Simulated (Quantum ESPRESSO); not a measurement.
**Quadrupole interaction in LaF₃ (changed cell)**

```yaml
crystal:
  lattice:
    - [4.12911, 0.00000, 0.00000]
    - [-2.06456, 3.57591, 0.00000]
    - [0.00000, 0.00000, 7.39976]
  atoms:
    - { symbol: La, position: [0.66667, 0.33333, 0.75000] }
    - { symbol: La, position: [0.33333, 0.66667, 0.25000] }
    - { symbol: F, position: [0.33333, 0.66667, 0.92003] }
    - { symbol: F, position: [0.66667, 0.33333, 0.07997] }
    - { symbol: F, position: [0.66667, 0.33333, 0.42003] }
    - { symbol: F, position: [0.33333, 0.66667, 0.57997] }
    - { symbol: F, position: [0.00000, 0.00000, 0.25000] }
    - { symbol: F, position: [0.00000, 0.00000, 0.75000] }
```
The cell was made here from a computed Materials Project entry: strained by +1 % along the unique axis and by -0.5 % across it, atoms relaxed (PBE without dispersion, pw.x of a modified build of Quantum ESPRESSO, symmetry kept). The parent is LaF3 in P6₃/mmc; whether this form has been observed was not checked. Stability against distortions was not tested. The run has no spin polarisation.

Computed: field gradients by PBE PAW (JTH datasets; density from pw.x of Quantum ESPRESSO, gradients reconstructed from it by a script), 30 Ha, k-mesh 6×6×3 through Γ.

```json
[
 {"site": "La (atoms 1, 2)", "site symmetry": "-6m2", "Vzz (10²¹ V/m²)": "under 0.2", "η_Q": "–", "∣C_Q∣ (MHz)": "under 0.94 (¹³⁹La)"},
 {"site": "F1 (atoms 3, 4, 5, 6)", "site symmetry": "3m", "Vzz (10²¹ V/m²)": "0.68", "η_Q": "0.00", "∣C_Q∣ (MHz)": "–"},
 {"site": "F2 (atoms 7, 8)", "site symmetry": "-6m2", "Vzz (10²¹ V/m²)": "-2.41", "η_Q": "0.00", "∣C_Q∣ (MHz)": "–"}
]
```

Quadrupole moments taken as inputs (sizes, barn, from the tables of PySCF and pymatgen): ¹³⁹La 0.2.

Principal values are ordered |Vxx| ≤ |Vyy| ≤ |Vzz|, η = (Vxx − Vyy)/Vzz, and C_Q = eQVzz/h is given by its size. Cores are frozen. Against all-electron runs on small test molecules, this scheme's |Vzz| missed by −6 to +4 % (−29 % in KF) on F. Static lattice: thermal averaging is not included.
